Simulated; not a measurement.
Starting cell, hypothetical PdGe (rock salt):

```
PdGe
1.0
    0.00000     5.12826     5.12826
    2.56413     0.00000     2.56413
    2.56413     2.56413     0.00000
Ge Pd
2 2
Direct
  0.00000   0.00000   0.00000
  0.50000   0.00000   0.00000
  0.25000   0.50000   0.50000
  0.75000   0.50000   0.50000
```

The atoms are displaced by Q × the pattern below (from a DFPT mode at L = (0.5, 0.0, 0.0), largest move 1; Q in Å), at fixed cell. It is one choice among 2 degenerate patterns. (q is in reciprocal vectors of the primitive cell; the cell shown is doubled to hold the pattern.)

```json
[
 {"atom": "Pd3", "x": "-0.285", "y": "0.520", "z": "-0.805"},
 {"atom": "Pd4", "x": "0.285", "y": "-0.520", "z": "0.805"}
]
```

Atoms not listed stay in place.

Calculation: PBEsol (plane waves to 420 eV, PAW, scalar-relativistic). k mesh 8×16×16 (Γ-centred), Fermi-Dirac smearing 0.05 eV. Energies are smeared free energies. With partly filled bands, energies and forces of such displacements shift with the k mesh and the smearing. PdGe is run without spin polarisation. PdGe was placed on the rocksalt prototype; in this space group it isn't among the measured cells at hand, so it is a hypothetical phase, unless it forms under other conditions; the measured ambient cells at hand have space group No. 62. PdGe was relaxed with its symmetry unable to fall. ΔE is measured from the undisplaced structure. The last digit holds for this mesh only.

```
Q (Å)    ΔE (meV/cell)
-------  -------------
-0.1000          34.05
-0.0833          23.59
-0.0667       withheld
-0.0500           8.47
-0.0333           3.76
-0.0167           0.94
0.0000            0.00
0.0167            0.94
0.0333            3.76
0.0500            8.47
0.0667        withheld
0.0833           23.59
0.1000           34.05
```

Question: Fit an even polynomial form (powers 2, 4) to the given rows and predict ΔE at Q = -0.0667.

Answer: Least squares on the 11 given rows: ΔE = (3385)·Q² + (1979)·Q⁴, in meV/cell with Q in Å; root-mean-square residual 0.004 meV/cell. At -0.0667 the fit gives 15.10 meV/cell; the calculation gives 15.07 meV/cell, so the two agree to within what the rounding of Q in the table allows. The quadratic term alone would give 15.06 meV/cell.

(A displaced cell: forces are minus the slopes of the energy, force constants its curvatures, and phonons follow from these.)
